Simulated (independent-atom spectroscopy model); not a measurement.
## X-ray reflectivity of WS₂ / Ir / MgO

Model calculation of the specular X-ray reflectivity by Parratt recursion with Névot-Croce roughness and Henke factors; no beam divergence or background; θ is the grazing angle of incidence, not 2θ. Photon energy 8047.8 eV; layers from the top.

```csv
layer,density (g/cm³),thickness (nm),roughness of its top (nm)
WS₂,7.21,12.8,0.2
Ir,22,6.55,0.93
MgO,3.58,substrate,0.49
```

| θ (°) | log₁₀ R |
| --- | --- |
| 0.1 | -0.02 |
| 0.15 | -0.03 |
| 0.2 | -0.04 |
| 0.25 | -0.06 |
| 0.3 | -0.08 |
| 0.35 | -0.14 |
| 0.4 | -0.34 |
| 0.45 | -0.69 |
| 0.5 | -0.35 |
| 0.55 | -0.37 |
| 0.6 | -0.62 |
| 0.65 | -0.96 |
| 0.7 | -1.01 |
| 0.75 | -1.18 |
| 0.8 | -1.77 |
| 0.85 | -4.56 |
| 0.9 | -2.48 |
| 0.95 | -2.60 |
| 1 | -3.24 |
| 1.05 | -2.39 |
| 1.1 | -2.13 |
| 1.15 | -2.26 |
| 1.2 | -2.79 |
| 1.25 | -3.28 |
| 1.3 | -2.83 |
| 1.35 | -2.81 |
| 1.4 | -3.31 |
| 1.45 | -5.50 |
| 1.5 | -3.39 |
| 1.55 | -3.19 |
| 1.6 | -3.52 |
| 1.65 | -4.90 |
| 1.7 | -3.74 |
| 1.75 | -3.38 |
| 1.8 | -3.49 |
| 1.85 | -4.17 |
| 1.9 | -4.92 |
| 1.95 | -3.89 |
| 2 | -3.78 |
| 2.05 | -4.16 |
| 2.1 | -5.84 |
| 2.15 | -4.39 |
| 2.2 | -4.05 |
| 2.25 | -4.21 |
| 2.3 | -4.99 |
| 2.35 | -5.10 |
| 2.4 | -4.40 |
| 2.45 | -4.34 |
| 2.5 | -4.72 |
| 2.55 | -5.62 |

The reflectivity stays below one half from 0.4° on. Away from its ends the grid shows 9 minima deeper than 0.02 in log₁₀ R, and log₁₀ R is -5.6 at 2.55°.
